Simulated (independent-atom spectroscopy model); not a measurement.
Al₂VCl₈: ion backscattering

Material: Al₂VCl₈, density 2.137 g/cm³ (from a DFT-relaxed cell). Simulated ion backscattering from a thin film (Rutherford cross sections with L'Ecuyer screening, mean atomic weights, no energy loss or resonances); ideal resolution, and atoms about as light as the ion give no peak.

Conditions: 1 MeV ⁴He ions, scattering angle 170°.

| energy (keV) | assignment | relative intensity | kinematic factor | cross section (b/sr) |
| --- | --- | --- | --- | --- |
| 553 | Al | 14.4 | 0.5525 | 0.848 |
| 638 | Cl | 100.0 | 0.6375 | 1.48 |
| 732 | V | 23.1 | 0.7316 | 2.73 |
